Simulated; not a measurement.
TaSe2:
Space group P6₃/mmc (No. 194); a = b = 3.4712 Å, c = 14.3119 Å, α = β = 90.00°, γ = 120.00°

```tsv
atom	site	symmetry	x	y	z
Ta	2b	-6m2	0.0000	0.0000	0.2500
Se	4f	3m.	0.3333	0.6667	0.1329
```

Relaxed at zero pressure with the unnamed program at the PBE level (PAW).

**Question.** The volume is lowered by 3 % and shape and atoms relax at that volume. What pressure results, and how do the axes share the change?

**Answer.** 0.2 GPa; a -0.1 %, b -0.1 %, c -2.8 %; the energy rises by 0 meV/atom.

**Question.** Give the new structure.

**Answer.** 
Space group P6₃/mmc (No. 194); a = b = 3.468 Å, c = 13.905 Å, α = β = 90.00°, γ = 120.00°

```csv
atom,site,symmetry,x,y,z
Ta,2b,-6m2,0.0000,0.0000,0.2500
Se,4f,3m.,0.3333,0.6667,0.1295
```

The phase is kept; no other phase was compared at this pressure.

Space group P6_3/mmc. The workflow started from an entry of the Crystallography Open Database (COD), which files this formula under 5 space groups. Whether it is the stable phase at ambient conditions was not checked. The PBE relaxation kept the symmetry of its start; whether a distortion lowers the energy is not shown. The run is not spin-polarised. The volume moved by 15 % from the start of the relaxation. A crystal of weakly bound layers computed without a dispersion correction: the cell and the soft elastic constants depend strongly on that. Scalar-relativistic: spin–orbit coupling is off unless named, which matters more the heavier the elements.

Potentials: the later of the program's two PAW sets.
